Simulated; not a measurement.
Rh (diamond, Fd-3m) at seven volumes, the unnamed program at the PBEsol level (PAW), scaled uniformly. One row is withheld.

| V (Å³/atom) | P (GPa) |
|---|---|
| 18.239 | ? |
| 18.841 | 10.92 |
| 19.442 | 4.97 |
| 20.043 | 0.00 |
| 20.644 | -4.14 |
| 21.246 | -7.58 |
| 21.847 | -10.43 |

Fit the shown pressures and predict the withheld one.

P = (3/2)B₀(x^(7/2) − x^(5/2))[1 + (3/4)(B′ − 4)(x − 1)] with x = (V₀/V)^(2/3). Least squares on the six rows gives V₀ = 20.043 Å³/atom, B₀ = 151 GPa, B′ = 5.11. At V = 18.239, x = 1.0649 and P = 18.13 GPa. The run itself gave 18.02 GPa.

The start of the workflow was typed in or built on a structure type; neither database checked (COD, Materials Project) lists it. It is not the phase usual at ambient conditions (space group No. 225). The PBEsol relaxation kept the symmetry of its start. At this level the phase is mechanically unstable. The workflow began spin-polarised and lost its moments.

Potentials: the earlier of the program's two PAW sets. The files were generated under PBE; for other functionals the program regenerates the frozen cores, and for LDA and PBEsol the local potential too.
